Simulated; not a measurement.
Data:

LiTaS₂:
```cif
data_Li2S4Ta2
_chemical_formula_sum 'S4 Ta2 Li2'
_space_group_name_H-M_alt 'P63/mmc'
_space_group_IT_number 194
_space_group_name_Hall '-P 6c 2c'
_cell_length_a 3.31249
_cell_length_b 3.31249
_cell_length_c 12.63901
_cell_angle_alpha 90.000
_cell_angle_beta 90.000
_cell_angle_gamma 120.000
loop_
_atom_site_label
_atom_site_type_symbol
_atom_site_symmetry_multiplicity
_atom_site_Wyckoff_symbol
_atom_site_fract_x
_atom_site_fract_y
_atom_site_fract_z
_atom_site_occupancy
S1 S 4 f 0.66667 0.33333 0.12504 1
Ta1 Ta 2 b 0.00000 0.00000 0.25000 1
Li1 Li 2 a 0.00000 0.00000 0.00000 1
```

This is the PBE+D3(BJ)-relaxed structure.

Problem. All from PBE+D3(BJ) in a plane-wave PAW code, unless another level is named. Estimate the electron effective mass with spin–orbit coupling.

Solution. 0.40, 0.46, 0.70 mₑ (principal values).

Problem. What about the electron effective mass?

Solution. 0.38, 0.45, 0.68 mₑ (principal values).

Problem. Next, the weight of the valence-edge state by species (Voronoi cells)?

Solution. Ta 59 %, S 37 %, Li 4 %.

Space group P6_3/mmc. The cell is a constructed one: a structure type filled with these elements; the Crystallography Open Database copy checked does not list it. Its standing as an ambient phase is unchecked. Symmetry was held in the PBE+D3(BJ) relaxation; of distortions, only those at the zone centre were tested. The run is not spin-polarised. Spin–orbit coupling is left out wherever it is not named.

Potentials: the later of the program's two PAW sets.

Edges and masses are those of Kohn–Sham bands, whose gap is no quasiparticle gap.
